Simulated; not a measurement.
MgO (P6_3/mmc), relaxed and computed with several functionals (plane waves, PAW). A larger volume often goes with a softer crystal, but the functional can also matter beyond the volume that it gives.

| functional | V (Å³/atom) | B₀ by P(V) fit (GPa) |
|---|---|---|
| PBEsol | 11.09 | ? |
| LDA | 10.68 | 141 |
| HSE06 | 11.00 | 137 |
| r²SCAN | 11.03 | 137 |

**Question.** Fit a straight line to ln B₀ against ln V and predict the withheld value.

**Answer.** Least squares on the 3 shown rows: ln B₀ = -0.93 × ln V + (7.151), with a scatter of 0.1 %. For PBEsol this gives 136. The run itself gave 130, a miss of 4.6 % of that, well beyond the scatter: volume alone doesn't set B₀ across these functionals. HSE06 and r²SCAN lie at nearly the same volume, so the line rests in effect on two points, and its small scatter says little about how well it predicts.

Not the usual ambient phase: MgO, P6_3/mmc (Mg on 2c, O on 2d). All cells were relaxed under the symmetry of their starts (and spin orders); stability against distortions was not tested throughout.

Potentials: the earlier of the program's two PAW sets. The files were generated under PBE; for other functionals the program regenerates the frozen cores, and for LDA and PBEsol the local potential too.

The program is a plane-wave DFT code.
